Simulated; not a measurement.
This cell was written in a non-standard basis with a shifted origin.

```xyz
2
Lattice="4.1873 -7.5229 -5.7199 1.1733 -2.3859 -5.3428 7.4303 -2.7846 2.8753" Properties=species:S:1:pos:R:3 pbc="T T T"
Ca     7.3678    -3.9103     0.5057
Ca     6.0969    -4.4071    -2.8846
```

**Question.** Find the space group, the conventional cell and the occupied Wyckoff positions.

**Answer.** Cubic, point group m-3m, Pearson symbol cF8, diamond structure; the primitive cell holds 2 atoms. Sites, in one of the equivalent choices of origin:

Space group Fd-3m, origin choice 1 (No. 227); a = b = c = 8.440 Å, α = β = γ = 90.00°

| atom | site | symmetry | x | y | z |
|---|---|---|---|---|---|
| Ca | 8a | -43m | 0.0000 | 0.0000 | 0.0000 |

The structure was relaxed: PBEsol, not spin-polarised, no dispersion term. The cell is a decorated prototype, which may or may not be a known phase. (spglib and pymatgen; tolerance 0.01 Å.)
